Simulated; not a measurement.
PC: reading a single point

```
CELL_PARAMETERS angstrom
3.16444 0.00000 0.00000
-1.58222 2.74049 0.00000
0.00000 0.00000 10.58418
ATOMIC_POSITIONS crystal
C 0.33333 0.66667 0.12500
C 0.66667 0.33333 0.62500
C 0.33333 0.66667 0.37500
C 0.66667 0.33333 0.87500
P 0.00000 0.00000 0.00000
P 0.00000 0.00000 0.50000
P 0.66667 0.33333 0.25000
P 0.33333 0.66667 0.75000
```

Level: PBEsol, no spin polarisation; 420 eV; 12×12×4 Γ-centred mesh; cold occupations (width 0.1691 eV); the program, fixed geometry.

**Question.** Is it stable against the elements?

**Answer.** 1.57 eV an atom against the elements' usual phases (free molecules for gases, crystals otherwise, with no correction for O₂ or N₂), so at this geometry it isn't bound against them. Relaxing would lower it.

**Question.** Metal or insulator?

**Answer.** It is a metal, with about 2.3 states/eV a cell as the mean within 0.25 eV of the Fermi level, mostly C p (52 %) and P p (28 %).

**Question.** Is the cell too large or too small?

**Answer.** The pressure is -30.8 GPa (compression positive), so with the atoms held at these fractions the cell would first shrink; the forces are large, so a full relaxation may end otherwise. The principal stresses -35.3, -35.3, -21.8 GPa differ, so its shape would change too.

**Question.** Where is the largest force?

**Answer.** The largest is on C4 (and as large on other atoms): 1.18 eV/Å, components (0.00, 0.00, 1.18). It makes 54° with the line to a nearest neighbour, P5 at 2.26 Å.

Origin: a known structure type with other elements, at an estimated volume, so it need not be a known compound. Caveats: atoms or cell far from equilibrium; wide smearing.

The run behind this (8 atoms in its input) took 52 s of wall time on one thread (processor not recorded). The program was a development build.
